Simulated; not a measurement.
Density of states of a MgPd cell (a packing that fell into a crystal (Pm at 0.1 Å)), per eV and atom, broadened by Gaussian smearing of width 0.1 eV and averaged over bins of 0.4 eV, from 8 eV under the Fermi level at most up to where the solved bands end.

Theory: DFT PBE, scalar-relativistic, plane waves, PAW.

Cutoff 420 eV; k points 8×7×6 on the computed 8-atom cell (Γ-centred); Gaussian smearing, width 0.10 eV; no spin polarisation.

```
Mg Pd
1.0
     4.00501   -0.00564   -0.00999
     0.01033    5.55262    1.70339
     0.01655    1.49558    6.45575
Mg Pd
4 4
Direct
  0.78339 0.28052 0.68966
  0.28323 0.15903 0.42920
  0.78338 0.98132 0.18646
  0.78320 0.72762 0.74610
  0.28331 0.36162 0.95729
  0.28332 0.87982 0.93347
  0.78326 0.48807 0.21709
  0.28344 0.65378 0.45277
```

```csv
E − E_F (eV),total,Pd 4d,Mg 3s,Pd 4s
-7.15,0.036,0.000,0.034,0.001
-6.75,0.078,0.001,0.072,0.003
-6.35,0.119,0.003,0.108,0.003
-5.95,0.116,0.006,0.101,0.002
-5.55,0.180,0.016,0.149,0.003
-5.15,0.215,0.040,0.154,0.002
-4.75,0.377,0.137,0.204,0.002
-4.35,0.705,0.462,0.188,0.002
-3.95,1.206,1.012,0.119,0.002
-3.55,1.826,1.692,0.059,0.001
-3.15,1.838,1.711,0.061,0.001
-2.75,1.603,1.481,0.055,0.000
-2.35,1.667,1.543,0.051,0.000
-1.95,1.911,1.774,0.060,0.000
-1.55,1.557,1.399,0.075,0.000
-1.15,0.708,0.539,0.087,0.000
-0.75,0.392,0.165,0.085,0.000
-0.35,0.343,0.101,0.080,0.000
0.05,0.324,0.070,0.062,0.000
0.45,0.337,0.061,0.058,0.000
0.85,0.303,0.041,0.035,0.000
1.25,0.317,0.037,0.038,0.000
1.65,0.307,0.025,0.023,0.000
2.05,0.291,0.019,0.020,0.000
2.45,0.278,0.014,0.015,0.000
2.85,0.262,0.013,0.024,0.000
```

The columns after the total are the largest Löwdin projections on the valence shells of the potentials, so they needn't add up, and the weight of a shell that a potential lacks goes to other orbitals. The cell has no gap on the mesh.

Cost: 2 runs of about 2.7 core-minutes in all (earlier runs that led there not counted), on Intel Xeon 6975P-C (Granite Rapids) (shared hosts).